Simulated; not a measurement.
Cs₂PtC₂ in space group P-3m1 (No. 164; Cs on 2d, Pt on 1a, C on 2c) at seven volumes, r²SCAN (plane waves, PAW), shape and atoms relaxed at each. One row is withheld.

```json
[
 {"V (Å³/atom)": "26.604", "P (GPa)": "3.20"},
 {"V (Å³/atom)": "27.481", "P (GPa)": "?"},
 {"V (Å³/atom)": "28.358", "P (GPa)": "0.88"},
 {"V (Å³/atom)": "29.235", "P (GPa)": "0.00"},
 {"V (Å³/atom)": "30.112", "P (GPa)": "-0.74"},
 {"V (Å³/atom)": "30.990", "P (GPa)": "-1.35"},
 {"V (Å³/atom)": "31.867", "P (GPa)": "-1.87"}
]
```

**Question.** Fit the shown pressures and predict the withheld one.

**Answer.** Third-order Birch–Murnaghan: P = (3/2)B₀(x^(7/2) − x^(5/2))[1 + (3/4)(B′ − 4)(x − 1)] with x = (V₀/V)^(2/3). Least squares on the six rows gives V₀ = 29.234 Å³/atom, B₀ = 26.83 GPa, B′ = 4.97. At V = 27.481, x = 1.0421 and P = 1.94 GPa. The run itself gave 1.94 GPa.

The first step of the workflow began from a Materials Project structure, measured or hypothetical; the Crystallography Open Database files this formula in space group No. 164, but the cells were not matched. Whether it is the stable phase at ambient conditions was not checked. Symmetry was held in the r²SCAN relaxation; its stability against distortions is not shown here. The run is not spin-polarised. Spin–orbit coupling is left out wherever it is not named.

Potentials: the later of the program's two PAW sets.
